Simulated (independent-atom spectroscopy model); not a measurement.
X-ray reflectivity of MgF₂ / GaAs

Model calculation of the specular X-ray reflectivity by Parratt recursion with Névot-Croce roughness and Henke factors; no beam divergence or background; θ is the grazing angle of incidence, not 2θ. Photon energy 8047.8 eV; layers from the top.

```tsv
layer	density (g/cm³)	thickness (nm)	roughness of its top (nm)
MgF₂	2.81	3.58	0.24
GaAs	5.32	substrate	0.79
```

```
θ (°)  log₁₀ R
  0.1    -0.01
 0.15    -0.01
  0.2    -0.02
 0.25    -0.03
  0.3    -0.10
 0.35    -1.05
  0.4    -1.61
 0.45    -2.08
  0.5    -2.52
 0.55    -2.97
  0.6    -3.40
 0.65    -3.70
  0.7    -3.76
 0.75    -3.69
  0.8    -3.61
 0.85    -3.57
  0.9    -3.55
 0.95    -3.56
    1    -3.59
 1.05    -3.63
  1.1    -3.68
 1.15    -3.75
  1.2    -3.83
 1.25    -3.91
  1.3    -4.00
 1.35    -4.10
  1.4    -4.20
 1.45    -4.31
  1.5    -4.42
 1.55    -4.53
  1.6    -4.63
 1.65    -4.73
  1.7    -4.81
 1.75    -4.89
  1.8    -4.95
 1.85    -5.01
  1.9    -5.05
 1.95    -5.09
    2    -5.13
 2.05    -5.17
```

The reflectivity stays below one half from 0.35° on. Away from its ends the grid shows 1 minimum deeper than 0.02 in log₁₀ R, and log₁₀ R is -5.2 at 2.05°.
